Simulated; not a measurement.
A run. Input:

Input:
```yaml
crystal:
  lattice:
    - [5.6221099823, 3.2295012724, 0.0]
    - [-5.6221099823, 3.2295012724, 0.0]
    - [-3.6405430275, 0.0, 6.0489582337]
  atoms:
    - { symbol: Ga, position: [0.8633106175, 0.2694131184, 0.3804314861] }
    - { symbol: Ga, position: [0.7305868816, 0.1366893825, 0.8804314861] }
    - { symbol: Ga, position: [0.5533297886, 0.6415242743, 0.370779573] }
    - { symbol: Ga, position: [0.3584757257, 0.4466702114, 0.870779573] }
    - { symbol: S, position: [0.5724768183, 0.252524757, 0.4974364709] }
    - { symbol: S, position: [0.747475243, 0.4275231817, 0.9974364709] }
    - { symbol: S, position: [0.239858285, 0.5856821569, 0.4881679958] }
    - { symbol: S, position: [0.4143178431, 0.760141715, 0.9881679958] }
    - { symbol: S, position: [0.088316904, 0.0901481069, 0.0141744741] }
    - { symbol: S, position: [0.9098518931, 0.911683096, 0.5141744741] }
kpoints:
  mp_grid: { grid: [5, 5, 5] }
hamiltonian:
  xc: r2scan
  pseudopotentials: { kind: paw }
scf:
  occupations: { method: gaussian, width: 0.01 }
relax:
  f_tol: 0.002
  max_steps: 60
  cell: { stress_tol: 0.008 }
output: { eigenvalues: true }
```

Output (shortened):

```
Pseudopotential: Ga, paw, valence charge 13
Pseudopotential: S, paw, valence charge 6
Functional definition: r2SCAN
Crystal: 10 atoms, lattice volume = 219.657 Å³
Basis set: ecut = 500 eV, 5559 PW (Γ), exchange–correlation on 192×192×216 points (64 copies of the dense FFT grid, shifted against one another)
Bands: 54, of which v1, the nominal top of the filled ones, is band 44 counted from 1 (43 counted from 0)
Symmetry: 2 space group operations
Space group: Cc (ITA 9), of the structure as read, at distance tolerance 6.0e-5 Å
k-points: 39 of 125 (time reversal used)
SCF iter   1: F=—  HF=-20604.054634 eV  |F-HF|=—  |Δ(HF+E_count)|=         —  Δρ=8.55e-3  dr2=6.83e-2  dr2_τ=5.70e-2  ethr=1.77e-3  ⟨swp⟩=6.6  Hψ=8617  notcnv=0  defer=1
preconditioner: auto → Resta (q_TF=auto, 2.343 Å⁻¹)
SCF iter   2: F=—  HF=-20604.100690 eV  |F-HF|=—  |Δ(HF+E_count)|=   4.61e-2  Δρ=3.17e-3  dr2=1.56e-2  dr2_τ=4.49e-4  ethr=7.76e-5  ⟨swp⟩=3.0  Hψ=4463  notcnv=0  defer=221
SCF iter   3: F=—  HF=-20604.098964 eV  |F-HF|=—  |Δ(HF+E_count)|=   1.73e-3  Δρ=2.21e-3  dr2=5.84e-3  dr2_τ=4.55e-5  ethr=1.77e-5  ⟨swp⟩=2.0  Hψ=3770  notcnv=0  defer=221
SCF iter   4: F=—  HF=-20604.099052 eV  |F-HF|=—  |Δ(HF+E_count)|=   8.82e-5  Δρ=2.25e-4  dr2=9.79e-5  dr2_τ=1.07e-5  ethr=6.64e-6  ⟨swp⟩=2.9  Hψ=2965  notcnv=0  defer=221
SCF iter   5: F=—  HF=-20604.099026 eV  |F-HF|=—  |Δ(HF+E_count)|=   2.62e-5  Δρ=7.20e-5  dr2=1.06e-5  dr2_τ=4.02e-7  ethr=1.11e-7  ⟨swp⟩=2.7  Hψ=3685  notcnv=0  defer=221
SCF iter   6: F=—  HF=-20604.099036 eV  |F-HF|=—  |Δ(HF+E_count)|=   1.03e-5  Δρ=1.37e-5  dr2=6.21e-7  dr2_τ=1.67e-8  ethr=1.20e-8  ⟨swp⟩=2.0  Hψ=2821  notcnv=0  defer=221
SCF iter   7: F=-20604.099036 eV  HF=-20604.099036 eV  |F-HF|=2.63e-8  |Δ(HF+E_count)|=   3.94e-7  Δρ=3.56e-6  dr2=3.39e-8  dr2_τ=1.92e-9  ethr=1.14e-10  ⟨swp⟩=11.0  Hψ=10218  notcnv=0
SCF 1 converged in 7 iterations: F = -20604.099036 eV  dr2 = 3.39e-8
relax step   1: F+E_penalty+E_count = -20604.09903625 eV  Δ(F+E_penalty+E_count) = +0.000e0 eV  max|allowed force component| = 9.235e-3 eV/Å  Δτ_max = 0.0000 Å  P = -0.023 GPa  Ω = 219.657 Å³  (7 SCF iters, dr2 threshold 1.00e-7 eV, accepted)
Crystal: 10 atoms, lattice volume = 219.639 Å³
iter 1 solved again at ethr=1.46e-8 eV; its pass at ethr=3.10e-3 eV (dr2=1.28e-5 eV) is discarded
SCF iter   1: F=—  HF=-20604.099110 eV  |F-HF|=—  |Δ(HF+E_count)|=         —  Δρ=1.16e-4  dr2=1.39e-5  dr2_τ=5.22e-5  ethr=1.46e-8  ⟨swp⟩=3.0  Hψ=10043  notcnv=0
preconditioner: auto → Resta (q_TF=auto, 2.343 Å⁻¹)
SCF iter   2: F=—  HF=-20604.099150 eV  |F-HF|=—  |Δ(HF+E_count)|=   3.97e-5  Δρ=6.52e-5  dr2=4.56e-6  dr2_τ=6.15e-8  ethr=1.46e-8  ⟨swp⟩=2.0  Hψ=3822  notcnv=0
SCF iter   3: F=—  HF=-20604.099092 eV  |F-HF|=—  |Δ(HF+E_count)|=   5.72e-5  Δρ=1.05e-5  dr2=2.20e-7  dr2_τ=1.13e-8  ethr=5.18e-9  ⟨swp⟩=3.0  Hψ=3822  notcnv=0
SCF iter   4: F=—  HF=-20604.099092 eV  |F-HF|=—  |Δ(HF+E_count)|=   1.56e-7  Δρ=4.65e-6  dr2=3.14e-8  dr2_τ=9.26e-10  ethr=2.50e-10  ⟨swp⟩=2.0  Hψ=3822  notcnv=0
SCF iter   5: F=—  HF=-20604.099092 eV  |F-HF|=—  |Δ(HF+E_count)|=  8.99e-10  Δρ=2.32e-6  dr2=8.78e-9  dr2_τ=1.91e-10  ethr=6.06e-12  ⟨swp⟩=5.8  Hψ=9316  notcnv=0
SCF iter   6: F=-20604.099093 eV  HF=-20604.099093 eV  |F-HF|=4.07e-10  |Δ(HF+E_count)|=   7.48e-9  Δρ=6.60e-7  dr2=1.04e-9  dr2_τ=4.60e-11  ethr=6.06e-12  ⟨swp⟩=4.0  Hψ=7192  notcnv=0
SCF 2 converged in 6 iterations: F = -20604.099093 eV  dr2 = 1.04e-9
relax step   2: F+E_penalty+E_count = -20604.09909251 eV  Δ(F+E_penalty+E_count) = -5.626e-5 eV  max|allowed force component| = 5.022e-3 eV/Å  Δτ_max = 0.0016 Å  P = -0.006 GPa  Ω = 219.639 Å³  energy of the carried Pulay correction = +4.298e-6 eV  (6 SCF …
Crystal: 10 atoms, lattice volume = 219.706 Å³
Basis set: ecut = 500 eV, 5563 PW (Γ), exchange–correlation on 192×192×216 points (64 copies of the dense FFT grid, shifted against one another)
iter 1 solved again at ethr=1.35e-8 eV; its pass at ethr=3.10e-3 eV (dr2=1.19e-5 eV) is discarded
SCF iter   1: F=—  HF=-20604.099121 eV  |F-HF|=—  |Δ(HF+E_count)|=         —  Δρ=1.09e-4  dr2=1.15e-5  dr2_τ=3.77e-5  ethr=1.35e-8  ⟨swp⟩=3.0  Hψ=10133  notcnv=0
preconditioner: auto → Resta (q_TF=auto, 2.342 Å⁻¹)
SCF iter   2: F=—  HF=-20604.099147 eV  |F-HF|=—  |Δ(HF+E_count)|=   2.59e-5  Δρ=5.95e-5  dr2=3.22e-6  dr2_τ=5.23e-8  ethr=1.31e-8  ⟨swp⟩=2.5  Hψ=3879  notcnv=0
SCF iter   3: F=—  HF=-20604.099090 eV  |F-HF|=—  |Δ(HF+E_count)|=   5.70e-5  Δρ=1.18e-5  dr2=2.44e-7  dr2_τ=1.26e-8  ethr=3.66e-9  ⟨swp⟩=2.9  Hψ=3847  notcnv=0
SCF iter   4: F=—  HF=-20604.099090 eV  |F-HF|=—  |Δ(HF+E_count)|=   1.12e-7  Δρ=4.34e-6  dr2=2.69e-8  dr2_τ=9.53e-10  ethr=2.77e-10  ⟨swp⟩=2.0  Hψ=3822  notcnv=0
SCF iter   5: F=—  HF=-20604.099090 eV  |F-HF|=—  |Δ(HF+E_count)|=   2.70e-9  Δρ=1.74e-6  dr2=5.85e-9  dr2_τ=1.55e-10  ethr=3.06e-11  ⟨swp⟩=2.0  Hψ=3724  notcnv=0
SCF iter   6: F=-20604.099090 eV  HF=-20604.099090 eV  |F-HF|=5.20e-10  |Δ(HF+E_count)|=   2.45e-9  Δρ=5.84e-7  dr2=8.71e-10  dr2_τ=3.74e-11  ethr=1.79e-12  ⟨swp⟩=4.5  Hψ=7684  notcnv=0
SCF 3 converged in 6 iterations: F = -20604.099090 eV  dr2 = 8.71e-10
relax step   3: F+E_penalty+E_count = -20604.09908977 eV  Δ(F+E_penalty+E_count) = +2.732e-6 eV  max|allowed force component| = 1.508e-3 eV/Å  Δτ_max = 0.0014 Å  P =  0.000 GPa  Ω = 219.706 Å³  energy of the carried Pulay correction = -1.175e-5 eV  (6 SCF …
Crystal: 10 atoms, lattice volume = 219.706 Å³
iter 1 solved again at ethr=1.95e-7 eV; its pass at ethr=3.10e-3 eV (dr2=1.72e-4 eV) is discarded
SCF iter   1: F=—  HF=-20604.099165 eV  |F-HF|=—  |Δ(HF+E_count)|=         —  Δρ=9.61e-6  dr2=6.41e-9  dr2_τ=1.32e-9  ethr=1.95e-7  ⟨swp⟩=3.7  Hψ=14858  notcnv=0
preconditioner: auto → Resta (q_TF=auto, 2.342 Å⁻¹)
SCF iter   2: F=—  HF=-20604.099107 eV  |F-HF|=—  |Δ(HF+E_count)|=   5.75e-5  Δρ=4.87e-6  dr2=2.28e-9  dr2_τ=1.53e-8  ethr=7.29e-12  ⟨swp⟩=3.5  Hψ=4967  notcnv=0
SCF iter   3: F=—  HF=-20604.099108 eV  |F-HF|=—  |Δ(HF+E_count)|=   1.93e-7  Δρ=2.07e-6  dr2=3.44e-10  dr2_τ=2.77e-9  ethr=2.59e-12  ⟨swp⟩=3.0  Hψ=3822  notcnv=0
SCF iter   4: F=—  HF=-20604.099108 eV  |F-HF|=—  |Δ(HF+E_count)|=   4.31e-8  Δρ=1.63e-7  dr2=4.94e-11  dr2_τ=8.04e-12  ethr=1.00e-12  ⟨swp⟩=3.0  Hψ=3822  notcnv=0
SCF iter   5: F=—  HF=-20604.099108 eV  |F-HF|=—  |Δ(HF+E_count)|=  1.82e-11  Δρ=1.16e-7  dr2=1.86e-11  dr2_τ=5.65e-12  ethr=1.00e-12  ⟨swp⟩=1.0  Hψ=2106  notcnv=0
SCF iter   6: F=-20604.099108 eV  HF=-20604.099108 eV  |F-HF|=3.64e-12  |Δ(HF+E_count)|=  7.28e-11  Δρ=1.71e-8  dr2=1.04e-12  dr2_τ=4.49e-14  ethr=1.00e-12  ⟨swp⟩=5.0  Hψ=9207  notcnv=0
SCF 4 converged in 6 iterations: F = -20604.099108 eV  dr2 = 1.04e-12
relax step   4: F+E_penalty+E_count = -20604.09910772 eV  Δ(F+E_penalty+E_count) = -1.795e-5 eV  max|allowed force component| = 1.506e-3 eV/Å  Δτ_max = 0.0000 Å  P =  0.000 GPa  Ω = 219.706 Å³  stress off target by 3.06e-3 GPa  SCF on the basis re-selected at …
basis re-selected at this cell: Δ(F+E_penalty+E_count) = -1.795e-5 eV, ΔP = +0.000 GPa vs the last step
the relaxation is at rest under the 2 symmetry operations that the run kept from its start: a minimum is not shown …
SCF converged after 6 iterations
Stability not checked: this state was not tested for a lower state beside it, because too few of the mixer's solves of this state at the end of the SCF gave a …
Free energy (F): -20604.099108 eV
Harris-Foulkes:  -20604.099108 eV  (|F-HF|=3.64e-12)
Internal energy: -20604.099108 eV  (E = F + TS)
E sigma→0 (E₀):  -20604.099108 eV
Fermi energy:    6.278697 eV
--- Per-component energies (eV) ---
  E_band       = -428.391698
  E_kinetic    = 1097.381283
  E_local      = -10233.332347  (includes V_loc(G=0)·N_el)
  E_nonlocal   = 1888.298759
  E_hartree    = 4665.277847
  E_xc         = -796.024721
  E_vxc        = -799.571051  (∫ρ·V_xc dr)
  E_paw        = -11684.204685  (= ΣΔE_a)
  E_vpaw       = -1750.511327  (= ΣTr[D̂ρ^β])
  E_aug_tail   = -0.000163  (compensation charges beyond the density's cutoff)
  E_vtau       = 38.787459  (kinetic-family band-sum trace: ∫τ·v_τ [+ j·A + Jᵃ·Aᵃ] dr)
  E_ewald      = -5538.224201
  E_core_change = -3.270880  (= ΣΔE_core)
  E_smearing   =  0.000000  (= −TS)
  E_closure    = 0.000000  (closes the sum)
  Σ components = -20604.099108   (vs F -20604.099108, Δ=0.00e0)
  [band-id]    e_kinetic+e_local+e_nonlocal+2·e_hartree+e_vxc+e_vpaw+e_augmentation_tail+e_vtau = -428.391693   (vs E_band -428.391698, Δ=4.78e-6)
--- Forces (eV/Å), atoms counted from 1 ---
  atom   1  Ga    -0.00030611    -0.00017780    -0.00059673
  atom   2  Ga    -0.00030611     0.00017780    -0.00059673
  atom   3  Ga     0.00065842     0.00052900    -0.00150450
  atom   4  Ga     0.00065842    -0.00052900    -0.00150450
  atom   5  S     -0.00027207    -0.00025352    -0.00007434
  atom   6  S     -0.00027207     0.00025352    -0.00007434
  atom   7  S     -0.00030173    -0.00057192     0.00075196
  atom   8  S     -0.00030173     0.00057192     0.00075196
  atom   9  S      0.00022055    -0.00009516     0.00142894
  atom  10  S      0.00022055     0.00009516     0.00142894
  max |Σ_I F_I| component: 1.07e-5 eV/Å
--- Stress (GPa, compression-positive) ---
        0.000236       0.000000       0.002656
        0.000000       0.000060       0.000000
        0.002656       0.000000      -0.000920
  P = ⅓ Tr σ = -0.0002 GPa (-0.002 kbar)
--- Band table (eV; the first three rows and the last of 39) ---
  k-point 0: bands = ["-10.3758", "-10.3484", "-10.3439", "-10.3002", "-10.2432", "-10.0673", "-10.0630", "-10.0551", "-10.0397", "-10.0380", "-10.0197", "-10.0011", "-9.9606", "-9.9493", "-9.9465", "-9.9446", "-9.9432", "-9.9371", "-9.9311", "-9.9276", …
  k-point 1: bands = ["-10.3689", "-10.3507", "-10.3434", "-10.3033", "-10.2383", "-10.1083", "-10.0661", "-10.0544", "-10.0424", "-10.0396", "-10.0164", "-10.0023", "-9.9611", "-9.9522", "-9.9461", "-9.9443", "-9.9402", "-9.9373", "-9.9317", "-9.9259", …
  k-point 2: bands = ["-10.3586", "-10.3549", "-10.3337", "-10.3147", "-10.2198", "-10.1768", "-10.0622", "-10.0560", "-10.0451", "-10.0426", "-10.0105", "-10.0055", "-9.9605", "-9.9572", "-9.9429", "-9.9422", "-9.9392", "-9.9392", "-9.9292", "-9.9256", …
  k-point 38: bands = ["-10.3755", "-10.3401", "-10.3328", "-10.3008", "-10.2456", "-10.1859", "-10.0534", "-10.0456", "-10.0380", "-10.0332", "-10.0195", "-10.0042", "-9.9626", "-9.9574", "-9.9549", "-9.9453", "-9.9395", "-9.9333", "-9.9255", "-9.9254", …
--- Relaxed structure (3 steps of the walk, 3 accepted, 1 SCFs on fresh bases) ---
  F+E_penalty+E_count = -20604.09910772 eV   max|allowed force component| = 1.506e-3 eV/Å   (the final SCF, on the basis selected at the relaxed cell)
  cell:  # Å, volume = 219.7063 Å³
    - [5.626798123177548, 3.2288628047102446, -0.00036122358270266914]
    - [-5.626798123177548, 3.2288628047102446, 0.00036122358270266957]
    - [-3.6439674366647274, 3.8366606858404513e-19, 6.046698347190436]
  atoms:
    - { symbol: Ga, position: [0.8632682906852602, 0.26945581025366006, 0.3805215212698346] }
    - { symbol: Ga, position: [0.7305441897463398, 0.13673170931473977, 0.8805215212698345] }
    - { symbol: Ga, position: [0.5534815786333025, 0.6416162859655807, 0.37068182880257156] }
    - { symbol: Ga, position: [0.3583837140344194, 0.4465184213666975, 0.8706818288025717] }
    - { symbol: S, position: [0.5729777964051246, 0.2529387067791779, 0.497450358122109] }
    - { symbol: S, position: [0.7470612932208218, 0.42702220359487536, 0.997450358122109] }
    - { symbol: S, position: [0.24007035835048648, 0.5857358565737242, 0.4879619377709046] }
    - { symbol: S, position: [0.41426414342627554, 0.7599296416495136, 0.9879619377709045] }
    - { symbol: S, position: [0.08818430672050467, 0.0902356713225356, 0.014374353934580295] }
    - { symbol: S, position: [0.9097643286774644, 0.9118156932794953, 0.5143743539345802] }
```

Cost: very roughly 5 core-minutes on shared cores.

The workflow started from a Materials Project entry (that database holds measured and hypothetical structures alike); the Crystallography Open Database files this formula in space group No. 9, but the cells were not matched. Whether it is the stable phase at ambient conditions was not checked. The cell was relaxed with r²SCAN under the symmetry of its start; whether a distortion lowers the energy is not shown. Scalar-relativistic: spin–orbit coupling is off unless named, which matters more the heavier the elements.

Potentials: the later of the program's two PAW sets.

The program is a plane-wave DFT code.
